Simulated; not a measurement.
The cell whose phonons are given is a generated cell of TaAs: the first start was made by placing the elements on the sites of a structure type, and the end was not matched to a known phase here, so it may be hypothetical. Known forms of TaAs include space group No. 109.

Phonons of a relaxed structure of TaAs by density-functional perturbation theory (low response-accuracy setting, no LO–TO term) at Γ and zone-boundary points with q components 0 or ½ of the primitive reciprocal vectors. Level of theory: PBE (plane waves to 420 eV, PAW, scalar-relativistic). Γ-centred k-mesh 12×12×8, Fermi–Dirac smearing 0.05 eV. The values are rounded to 5 cm⁻¹; in metals and narrow-gap cells they move by 10 % and more with mesh and smearing.

```
CELL_PARAMETERS angstrom
      1.67126    -4.79373     0.00000
      1.67126     4.79373     0.00000
      0.00000     0.00000     4.48886
ATOMIC_POSITIONS crystal
  As 0.62252 0.37748 0.25000
  As 0.37748 0.62252 0.75000
  Ta 0.90851 0.09149 0.25000
  Ta 0.09149 0.90851 0.75000
```

Space group Cmcm (No. 63).

| q | wavenumbers (cm⁻¹; i marks imaginary) |
|---|---|
| Γ | 0 (×3), 110, 115, 135, 150, 165, 170, 195, 220, 240 |
| S (½, 0, 0) | 75, 80, 90, 115, 140, 145, 155, 175, 200, 205, 220, 225 |
| Y (½, ½, 0) | 40i, 45, 115, 135, 140, 150, 155 (×2), 165, 195, 205, 220 |
| Z (0, 0, ½) | 55 (×2), 100 (×2), 135 (×2), 165 (×2), 195 (×2), 235 (×2) |

Weak imaginary modes at Y (½, ½, 0) (40i cm⁻¹); so soft a mode may come from the coarse k-mesh, and no lower structure confirms it here.

No spin polarisation in the result.
